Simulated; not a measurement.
InAs (CsCl type, Pm-3m), a = b = c = 3.5059 Å, α = β = γ = 90.00°.

Relaxed with PBEsol.

Q: Decompose the optical modes at the zone centre into irreducible representations, and say which are infrared and Raman allowed.

A: Point group m-3m: Γ_opt = T1u. Infrared: T1u. Raman: none.

Q: Assign frequencies (DFPT, PBEsol (plane waves, PAW)).

A: T1u 90 cm⁻¹.

The cell is a constructed one: a structure type filled with these elements; neither database checked (COD, Materials Project) lists it. It is not the phase usual at ambient conditions (space group No. 216). Symmetry was held in the PBEsol relaxation; of distortions, only those at the zone centre were tested. As this level gives no gap, phonon frequencies hold no LO–TO term and depend on the k-mesh and smearing (Fermi–Dirac, 0.1 eV here).

Potentials: the earlier of the program's two PAW sets. The files were generated under PBE; for other functionals the program regenerates the frozen cores, and for LDA and PBEsol the local potential too.
